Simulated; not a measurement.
# What DFT gives for GaMo₃

```yaml
crystal:
  lattice:
    - [4.88736, 0.00000, 0.00000]
    - [0.00000, 4.88736, 0.00000]
    - [0.00000, 0.00000, 4.88736]
  atoms:
    - { symbol: Mo, position: [0.25000, 0.00000, 0.50000] }
    - { symbol: Mo, position: [0.50000, 0.75000, 0.00000] }
    - { symbol: Mo, position: [0.75000, 0.00000, 0.50000] }
    - { symbol: Mo, position: [0.50000, 0.25000, 0.00000] }
    - { symbol: Mo, position: [0.00000, 0.50000, 0.75000] }
    - { symbol: Mo, position: [0.00000, 0.50000, 0.25000] }
    - { symbol: Ga, position: [0.00000, 0.00000, 0.00000] }
    - { symbol: Ga, position: [0.50000, 0.50000, 0.50000] }
```

Method: r2SCAN, no spin polarisation; PAW, plane waves to 500 eV, 7×7×7 Γ-centred mesh, fermi-dirac occupations (width 0.1 eV), atoms fixed.

Contacts: Mo–Mo at 2.44 Å: least valence density 0.62 e/Å³ and ELF 0.30 there. Mo–Ga at 2.73 Å: least valence density 0.29 e/Å³ and ELF 0.25 there. These are pseudo-fields; inside the PAW spheres they differ from the all-electron ones.
Charges: Bader charges in e: Ga -0.28, Mo +0.09. In the mean Mo gives up most and Ga takes most, against the order of Pauling's electronegativities.
Electronic structure: It is a metal, with about 3.2 states/eV a cell as the mean within 0.25 eV of the Fermi level, mostly Mo d (89 %).
Stress: The pressure is 8.1 GPa (compression positive), so with the atoms held at these fractions the cell would first expand.

Origin: a known structure type with other elements, at an estimated volume, so it need not be a known compound.

The run behind this (8 atoms in its input) took 1.7 min (wall time) on one thread (processor not recorded). The program was a development build.
